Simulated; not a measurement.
ReC in space group P-6m2 (No. 187; Re on 1a, C on 1f) at seven volumes, DFT-PBEsol with PAW potentials, shape and atoms relaxed at each. One row is withheld.

```tsv
V (Å³/atom)	P (GPa)
8.980	50.74
9.276	31.03
9.572	?
9.868	0.00
10.164	-12.13
10.460	-22.42
10.757	-31.15
```

### Question
Fit the shown pressures and predict the withheld one.

### Answer
P = (3/2)B₀(x^(7/2) − x^(5/2))[1 + (3/4)(B′ − 4)(x − 1)] with x = (V₀/V)^(2/3). Least squares on the six rows gives V₀ = 9.868 Å³/atom, B₀ = 437 GPa, B′ = 4.41. At V = 9.572, x = 1.0205 and P = 14.23 GPa. The run itself gave 14.26 GPa.

A made-up cell: these elements were put on the sites of a structure type; the Crystallography Open Database copy checked does not list it. Its standing as an ambient phase is unchecked. Symmetry was held in the PBEsol relaxation; of distortions, only those at the zone centre were tested. No spin polarisation was allowed. Scalar-relativistic: spin–orbit coupling is off unless named, which matters more the heavier the elements.

Potentials: the earlier of the program's two PAW sets. The files were generated under PBE; for other functionals the program regenerates the frozen cores, and for LDA and PBEsol the local potential too.
